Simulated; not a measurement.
Ge:
```yaml
crystal:
  lattice:
    - [2.76476, 0.00000, 0.00000]
    - [-1.38238, 2.39435, 0.00000]
    - [0.00000, 0.00000, 26.00000]
  atoms:
    - { symbol: Ge, position: [0.00000, 0.00000, 0.50000] }
```
The layer is periodic in x and y and isolated along z.

Relaxed with PBE.

**Question.** All from the unnamed program at the PBE level (PAW), unless another level is named. Give the electronic character.

**Answer.** metallic.

**Question.** Predict the gap with spin–orbit coupling.

**Answer.** none.

**Question.** Predict the work function.

**Answer.** 4.56 eV.

Space group P6/mmm (flat triangular-type). The layer was typed in or built on a layer type; whether it exists free-standing was not checked. It is flat by the symmetry kept. Symmetry was held in the PBE relaxation; its stability against distortions is not shown here. Spin–orbit coupling is left out wherever it is not named.

Potentials: the later of the program's two PAW sets.
